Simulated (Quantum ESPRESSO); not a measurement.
Field gradients of K₃YV₂O₈ from the PAW reconstruction of the field gradient on a scalar-relativistic PBE ground state (a modified build of Quantum ESPRESSO, JTH datasets), 22.5 Ha, k-mesh 5×5×3 through Γ:

```
CELL_PARAMETERS angstrom
      6.02136     0.00000     0.00000
     -3.01068     5.21465     0.00000
      0.00000     0.00000     7.81691
ATOMIC_POSITIONS crystal
  K  0.33333 0.66667 0.70672
  K  0.66667 0.33333 0.29328
  K  0.00000 0.00000 0.00000
  Y  0.00000 0.00000 0.50000
  V  0.33333 0.66667 0.25148
  V  0.66667 0.33333 0.74852
  O  0.33333 0.66667 0.03630
  O  0.66667 0.33333 0.96370
  O  0.17411 0.82589 0.32811
  O  0.82589 0.17411 0.67189
  O  0.17411 0.34822 0.32811
  O  0.82589 0.65178 0.67189
  O  0.65178 0.82589 0.32811
  O  0.34822 0.17411 0.67189
```
The cell comes from the Materials Project (a computed structure). It is K3YV2O8 in P-3m1; whether this form has been observed was not checked. Stability against distortions was not tested. Forces on the atoms reach 0.67 eV/Å at this level. The run has no spin polarisation.

Vzz is the sum of three terms, each taken along its main axis: the smooth valence density, the ions (nucleus and frozen core) with the augmentation charges of all other spheres, and the all-electron minus smooth density in the atom's own sphere. The split hangs on the datasets.  Cores are frozen. Against all-electron runs on small test molecules, this scheme's |Vzz| missed by +10 % on K, −2 to +6 % on O. Y, V had no test against all-electron runs.

| site | smooth valence density | ions and other spheres | own sphere | Vzz (a.u.) |
|---|---|---|---|---|
| K1 (atoms 1, 2) | 0.037 | -0.041 | (withheld) | (withheld) |
| K2 (atom 3) | -0.132 | 0.125 | (withheld) | (withheld) |
| Y (atom 4) | 0.030 | -0.032 | (withheld) | (withheld) |
| V (atoms 5, 6) | -0.023 | 0.028 | (withheld) | (withheld) |
| O1 (atoms 7, 8) | -0.625 | 0.667 | (withheld) | (withheld) |
| O2 (atoms 9, 10, 11, 12, 13, 14) | 0.307 | -0.366 | (withheld) | (withheld) |

Q: Some entries are withheld; supply them.

A: 
- K1 (atoms 1, 2), own sphere: -0.061
- K1 (atoms 1, 2), Vzz (a.u.): -0.065
- K2 (atom 3), own sphere: -0.101
- K2 (atom 3), Vzz (a.u.): -0.109
- Y (atom 4), own sphere: -0.172
- Y (atom 4), Vzz (a.u.): -0.174
- V (atoms 5, 6), own sphere: -0.234
- V (atoms 5, 6), Vzz (a.u.): -0.229
- O1 (atoms 7, 8), own sphere: -0.008
- O1 (atoms 7, 8), Vzz (a.u.): 0.034
- O2 (atoms 9, 10, 11, 12, 13, 14), own sphere: -0.139
- O2 (atoms 9, 10, 11, 12, 13, 14), Vzz (a.u.): -0.197
